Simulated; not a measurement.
# Sr$_{2}$CI$_{2}$N$_{2}$: reading a single point

```xyz
7
Lattice="0.0000 4.5935 0.0000 5.1991 -2.2967 0.0000 1.0685 0.0000 -7.7610" Properties=species:S:1:pos:R:3 pbc="T T T"
N     1.7942    0.0000   -4.3012
N     4.4734    2.2967   -3.4599
C     0.5343    0.0000   -3.8805
I     4.7617    0.0000   -6.6103
I     1.5059    2.2967   -1.1507
Sr    3.5924    0.0000   -2.1016
Sr    2.6752    2.2967   -5.6594
```

Method: PBE, no spin polarisation; PAW, plane waves to 420 eV, 6×6×4 Γ-centred mesh, fermi-dirac occupations (width 0.1 eV), atoms fixed.

**Question.** Is the cell too large or too small?

**Answer.** The pressure is -3.1 GPa (compression positive), so with the atoms held at these fractions the cell would first shrink; the forces are large, so a full relaxation may end otherwise. The principal stresses -9.7, -0.4, 0.9 GPa differ, so its shape would change too.

**Question.** Is there a gap, and of what kind?

**Answer.** The gap is 3.46 eV, indirect (the least direct gap found is 3.54 eV). A semilocal functional usually gives too small a gap.

**Question.** Is it stable against the elements?

**Answer.** -1.07 eV an atom against the elements' usual phases (free molecules for gases, crystals otherwise, with no correction for O₂ or N₂), so it is bound against them; other compounds may still compete. Relaxing would lower it.

**Question.** Where is the largest force?

**Answer.** The largest is on N1 (and as large on other atoms): 4.81 eV/Å, components (-4.55, 0.00, 1.58). It makes 1° with the line to a nearest neighbour, C3 at 1.33 Å, pointing towards it.

Origin: a known structure type with other elements, at an estimated volume, so it need not be a known compound. 

The run behind this (7 atoms in its input) needed 83 s (wall time) on one thread (processor not recorded). The program was a development build.
